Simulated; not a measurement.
Input:

AlB₂:
```cif
data_AlB2
_chemical_formula_sum 'Al1 B2'
_space_group_name_H-M_alt 'P 1'
_space_group_IT_number 1
_cell_length_a 2.99772
_cell_length_b 2.99772
_cell_length_c 3.26342
_cell_angle_alpha 90.000
_cell_angle_beta 90.000
_cell_angle_gamma 120.000
loop_
_space_group_symop_operation_xyz
  'x, y, z'
loop_
_atom_site_label
_atom_site_type_symbol
_atom_site_fract_x
_atom_site_fract_y
_atom_site_fract_z
_atom_site_occupancy
Al1 Al 0.00000 0.00000 0.00000 1
B1 B 0.66667 0.33333 0.50000 1
B2 B 0.33333 0.66667 0.50000 1
```

This is the PBEsol-relaxed structure.

**Question.** All from PBEsol (plane waves, PAW), unless another level is named. Give the Young's modulus.

**Answer.** 306 GPa.

**Question.** Next, the highest zone-centre frequency?

**Answer.** 982 cm⁻¹.

Space group P6/mmm. The cell was relaxed with PBEsol under the symmetry of its start. As this level gives no gap, phonon frequencies hold no LO–TO term and depend on the k-mesh and smearing (Fermi–Dirac, 0.1 eV here).

Potentials: the earlier of the program's two PAW sets. The files were generated under PBE; for other functionals the program regenerates the frozen cores, and for LDA and PBEsol the local potential too.
